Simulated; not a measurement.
With r²SCAN in a plane-wave PAW code, CoPdN2 in the trigonal phase (R-3m; Co on 3b, Pd on 3a, N on 6c) relaxes to a = 2.764 Å, c = 18.019 Å. Co has 6 nearest neighbours from 1.90 Å (octahedral); Pd has 2 nearest neighbours from 1.96 Å (linear). Against the elements it lies at 0.44 eV/atom, with no fitted shifts.

Electronic character: metallic (no gap). The magnetic state found is ferromagnetic. The net moment is 0.22 μB per atom.

Bader charges are Co +1.30, Pd +0.49, N -0.89 e.

The start of the workflow was typed in or built on a structure type; neither database checked (COD, Materials Project) lists it. Its standing as an ambient phase is unchecked. Symmetry was held in the r²SCAN relaxation; whether a distortion lowers the energy is not shown. Magnetic state: ferromagnetic, the only order run, not a proven ground state. Its formation energy is positive at this level, so the cell may be metastable or incomplete. Other orbital occupations within this spin state were not tried. No Hubbard U is applied. For itinerant 3d metals, meta-GGAs of the SCAN family and hybrids are commonly reported to give too large moments. The references are the lowest solids computed at this level, not always the standard phases (solids in place of the gases). Spin–orbit coupling is left out wherever it is not named.

Potentials: the later of the program's two PAW sets.
